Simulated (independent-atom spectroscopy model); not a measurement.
X-ray reflectivity of TiN / Si

Simulated: specular X-ray reflectivity by Parratt recursion with Névot-Croce roughness and Henke factors; no beam divergence or background; θ is the grazing angle of incidence, not 2θ. Photon energy 8047.8 eV; layers from the top.

| layer | density (g/cm³) | thickness (nm) | roughness of its top (nm) |
| --- | --- | --- | --- |
| TiN | 4.69 | 21.8 | 0.47 |
| Si | 2.33 | substrate | 0.48 |

(θ (°), log₁₀ R): (0.090, -0.02), (0.130, -0.03), (0.170, -0.04), (0.210, -0.05), (0.250, -0.09), (0.290, -0.17), (0.330, -0.55), (0.370, -1.53), (0.410, -1.22), (0.450, -1.42), (0.490, -2.12), (0.530, -2.25), (0.570, -1.96), (0.610, -2.08), (0.650, -2.58), (0.690, -3.04), (0.730, -2.62), (0.770, -2.53), (0.810, -2.78), (0.850, -3.39), (0.890, -3.40), (0.930, -3.04), (0.970, -3.03), (1.010, -3.35), (1.050, -3.96), (1.090, -3.74), (1.130, -3.43), (1.170, -3.46), (1.210, -3.82), (1.250, -4.41), (1.290, -4.07), (1.330, -3.80), (1.370, -3.86), (1.410, -4.23), (1.450, -4.79), (1.490, -4.41), (1.530, -4.15), (1.570, -4.22), (1.610, -4.60), (1.650, -5.14), (1.690, -4.74), (1.730, -4.49), (1.770, -4.56), (1.810, -4.95), (1.850, -5.47), (1.890, -5.07), (1.930, -4.83), (1.970, -4.90), (2.010, -5.28), (2.050, -5.80), (2.090, -5.40), (2.130, -5.16), (2.170, -5.23), (2.210, -5.61), (2.250, -6.13), (2.290, -5.74), (2.330, -5.50), (2.370, -5.56), (2.410, -5.93), (2.450, -6.46)

The reflectivity stays below one half from 0.33° on. Away from its ends the grid shows 11 minima deeper than 0.02 in log₁₀ R, and log₁₀ R is -6.5 at 2.45°.
